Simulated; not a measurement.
## How far is this TaSi5 from the hull?

These are results of DFT PBE, scalar-relativistic, plane waves, PAW, not measurements. Settings: cutoff 420 eV, Γ-centred meshes spaced at most about 0.3 Å⁻¹, and about 0.25 Å⁻¹ or finer for metals (2π included), Gaussian smearing. No spin polarisation.

Formation energies are uncorrected and refer to the elements' standard structures at the same level.

All energies are static (0 K, no zero-point motion). Spin–orbit coupling, which can matter for Ta, is left out.

The competitors are the elements and 4 reference phases of this chemical system (from databases or known types: Ta2Si, Ta3Si, Ta5Si3, TaSi2), relaxed at the same level; other known phases may be missing.

The candidate was reached from: random cell.

```yaml
crystal:
  lattice:
    - [4.49867, 0.00000, 0.00000]
    - [-2.24934, 3.89596, 0.00000]
    - [0.00000, 0.00000, 5.06258]
  atoms:
    - { symbol: Ta, position: [0.00000, 0.00000, 0.00000] }
    - { symbol: Si, position: [0.33333, 0.66667, 0.75214] }
    - { symbol: Si, position: [0.33333, 0.66667, 0.24786] }
    - { symbol: Si, position: [0.66667, 0.33333, 0.24786] }
    - { symbol: Si, position: [0.66667, 0.33333, 0.75214] }
    - { symbol: Si, position: [0.00000, 0.00000, 0.50000] }
```

Question: Is it stable, and against what?

Answer: Not stable. Its formation energy is 0.196 eV/atom. The lowest competing mixture at this composition is this:

```csv
phase,space group,source,share of atoms,ΔE_f (eV/atom)
Si,-,element,0.5000,-0.0007
TaSi2,P6_422 (No. 181),COD,0.5000,-0.479
```

The lowest database cell of Si (-0.0007) lies slightly below the reference, hence the non-zero entry.

The mixture lies at -0.240 eV/atom, and the candidate lies 0.44 eV/atom above it. The candidate matches no cell in the subsets of the Crystallography Open Database and the Materials Project at hand. A phase this far over the hull is unlikely to be made. Shaken at random and relaxed again it fell by 92 meV/atom, so it probably isn't a firm minimum. It holds Si–Si bonds in all directions (shortest 2.51 Å).
